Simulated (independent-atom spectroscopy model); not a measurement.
## X-ray reflectivity of ZnSe / HfO₂ / C / WS₂ / SrTiO₃

Calculated: specular X-ray reflectivity by Parratt recursion with Névot-Croce roughness and Henke factors; no beam divergence or background; θ is the grazing angle of incidence, not 2θ. Photon energy 17479.3 eV; layers from the top.

| layer | density (g/cm³) | thickness (nm) | roughness of its top (nm) |
| --- | --- | --- | --- |
| ZnSe | 4.89 | 33.6 | 0.95 |
| HfO₂ | 9.61 | 2.32 | 0.62 |
| C | 1.89 | 5.24 | 0.55 |
| WS₂ | 7.01 | 28.1 | 0.98 |
| SrTiO₃ | 5.12 | substrate | 0.71 |

| θ (°) | log₁₀ R |
| --- | --- |
| 0.06 | -0.03 |
| 0.07 | -0.03 |
| 0.08 | -0.04 |
| 0.09 | -0.04 |
| 0.1 | -0.05 |
| 0.11 | -0.07 |
| 0.12 | -0.09 |
| 0.13 | -0.13 |
| 0.14 | -0.32 |
| 0.15 | -0.53 |
| 0.16 | -0.93 |
| 0.17 | -0.68 |
| 0.18 | -2.86 |
| 0.19 | -1.07 |
| 0.2 | -0.83 |
| 0.21 | -1.33 |
| 0.22 | -2.09 |
| 0.23 | -1.32 |
| 0.24 | -1.10 |
| 0.25 | -1.36 |
| 0.26 | -2.03 |
| 0.27 | -1.88 |
| 0.28 | -1.53 |
| 0.29 | -1.50 |
| 0.3 | -1.84 |
| 0.31 | -2.42 |
| 0.32 | -2.26 |
| 0.33 | -2.00 |
| 0.34 | -1.96 |
| 0.35 | -2.25 |
| 0.36 | -2.90 |
| 0.37 | -2.95 |
| 0.38 | -2.62 |
| 0.39 | -2.42 |
| 0.4 | -2.50 |
| 0.41 | -2.95 |
| 0.42 | -3.50 |
| 0.43 | -3.18 |
| 0.44 | -2.77 |
| 0.45 | -2.63 |
| 0.46 | -2.80 |
| 0.47 | -3.19 |
| 0.48 | -3.33 |
| 0.49 | -3.04 |
| 0.5 | -2.82 |
| 0.51 | -2.84 |
| 0.52 | -3.08 |
| 0.53 | -3.36 |
| 0.54 | -3.33 |
| 0.55 | -3.14 |
| 0.56 | -3.07 |
| 0.57 | -3.20 |
| 0.58 | -3.48 |
| 0.59 | -3.64 |
| 0.6 | -3.57 |
| 0.61 | -3.47 |
| 0.62 | -3.49 |
| 0.63 | -3.70 |
| 0.64 | -3.98 |
| 0.65 | -4.06 |

The reflectivity stays below one half from 0.14° on. Away from its ends the grid shows 10 minima deeper than 0.02 in log₁₀ R, and log₁₀ R is -4.1 at 0.65°. Above the critical angle this step would barely resolve the fastest fringes.
